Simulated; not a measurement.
K₂BrCl₆F in space group Fm-3m (No. 225; K on 8c, Br on 4a, Cl on 24e, F on 4b) at seven volumes, the unnamed program at the r²SCAN level (PAW), atoms relaxed at each in a fixed cubic cell. One row is withheld.

| V (Å³/atom) | P (GPa) |
|---|---|
| 22.707 | 3.39 |
| 23.456 | 2.03 |
| 24.204 | 0.92 |
| 24.953 | 0.01 |
| 25.702 | -0.74 |
| 26.450 | ? |
| 27.199 | -1.79 |

**Question.** Fit the shown pressures and predict the withheld one.

**Answer.** Third-order Birch–Murnaghan: P = (3/2)B₀(x^(7/2) − x^(5/2))[1 + (3/4)(B′ − 4)(x − 1)] with x = (V₀/V)^(2/3). Least squares on the six rows gives V₀ = 24.961 Å³/atom, B₀ = 27.06 GPa, B′ = 5.98. At V = 26.450, x = 0.9621 and P = -1.32 GPa. The run itself gave -1.33 GPa.

The first step of the workflow began from a Materials Project structure, measured or hypothetical; the Crystallography Open Database copy checked does not list it. Its standing as an ambient phase is unchecked. The r²SCAN relaxation kept the symmetry of its start; its stability against distortions is not shown here.

Potentials: the later of the program's two PAW sets.
